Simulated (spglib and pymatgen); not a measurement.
Space group Pnma (No. 62); a = 5.929 Å, b = 3.564 Å, c = 6.992 Å, α = 90.00°, β = 90.00°, γ = 90.00°

| atom | site | symmetry | x | y | z |
|---|---|---|---|---|---|
| Ca | 4c | .m. | 0.2491 | 0.2500 | 0.8881 |
| F | 4c | .m. | 0.4786 | 0.2500 | 0.1657 |
| F | 4c | .m. | 0.1435 | 0.7500 | 0.0735 |

List the spots of the zero-order Laue zone for the beam along [100].

one of each Friedel pair, out to 0.86 1/Å (kinematic intensities, thin crystal, no double diffraction; above 0.5 % of the strongest):

| hkl | g (1/Å) | d (Å) | I (%) |
|---|---|---|---|
| 002 | 0.286 | 3.496 | 4.3 |
| 011 | 0.315 | 3.175 | 22 |
| 0 1 -1 | 0.315 | 3.175 | 22 |
| 013 | 0.513 | 1.951 | 55 |
| 0 1 -3 | 0.513 | 1.951 | 55 |
| 020 | 0.561 | 1.782 | 100 |
| 004 | 0.572 | 1.748 | 45 |
| 022 | 0.630 | 1.588 | 1.0 |
| 0 2 -2 | 0.630 | 1.588 | 1.0 |
| 015 | 0.768 | 1.302 | 2.6 |
| 0 1 -5 | 0.768 | 1.302 | 2.6 |
| 024 | 0.801 | 1.248 | 21 |
| 0 2 -4 | 0.801 | 1.248 | 21 |
| 031 | 0.854 | 1.171 | 1.8 |
| 0 3 -1 | 0.854 | 1.171 | 1.8 |
| 006 | 0.858 | 1.165 | 1.8 |

The structure is the DFT-relaxed one (GGA, GGA+U or r2SCAN) of Materials Project entry mp-10464. (spglib and pymatgen; tolerance 0.01 Å.)
